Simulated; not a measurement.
Be2C: reading a single point

```xyz
3
Lattice="0.0000 2.1656 2.1656 2.1656 0.0000 2.1656 2.1656 2.1656 0.0000" Properties=species:S:1:pos:R:3 pbc="T T T"
Be    1.0828    1.0828    1.0828
Be    3.2484    3.2484    3.2484
C     0.0000    0.0000    0.0000
```

The numbers come from plane-wave PAW DFT: PBE, no spin polarisation, 420 eV, 10×10×10 Γ-centred k points, fermi-dirac occupations (width 0.1 eV). Nothing was relaxed.

**Electronic structure.** The gap is 1.17 eV, indirect (the least direct gap found is 4.13 eV).
**Formation energy.** -0.23 eV an atom against the elements' usual phases (free molecules for gases, crystals otherwise, with no correction for O₂ or N₂), so it is bound against them; other compounds may still compete. 
**Stress.** The pressure is -0.4 GPa (compression positive), so with the atoms held at these fractions the cell is close to zero pressure.

Origin: a database entry at a rescaled volume.

The run behind this (3 atoms in its input, 3 SCF iterations) needed 17 s on one thread (processor not recorded). The program was a development build.
